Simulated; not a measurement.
Question: Name crystals whose computed values (plane-wave PAW PBEsol) fall in these windows: highest Γ mode, no LO–TO term (cm⁻¹) 520 to 780; Θ_D (K) 330 to 400; B₀ by P(V) fit (GPa) 180 to 250.

Answer: 

```
crystal                                       highest Γ mode, no LO–TO term (cm⁻¹)  Θ_D (K)  B₀ by P(V) fit (GPa)
--------------------------------------------  ------------------------------------  -------  --------------------
NaPt3O4, Pm-3n (Na on 2a, Pt on 6c, O on 8e)                                   653      360                   219
TaC, zinc blende                                                               631      368                   237
```
Others may fit too.

Typed or built starts, not in the databases checked: TaC, zinc blende. Not the usual ambient phase: TaC, zinc blende. Standing as an ambient phase not checked: NaPt3O4, Pm-3n (Na on 2a, Pt on 6c, O on 8e). All cells were relaxed under the symmetry of their starts (and spin orders); stability against distortions was not tested throughout. Rows with no word on spin ran without spin polarisation. Scalar-relativistic: spin–orbit coupling is off unless named, which matters more the heavier the elements.

Potentials: the earlier of the program's two PAW sets. The files were generated under PBE; for other functionals the program regenerates the frozen cores, and for LDA and PBEsol the local potential too.
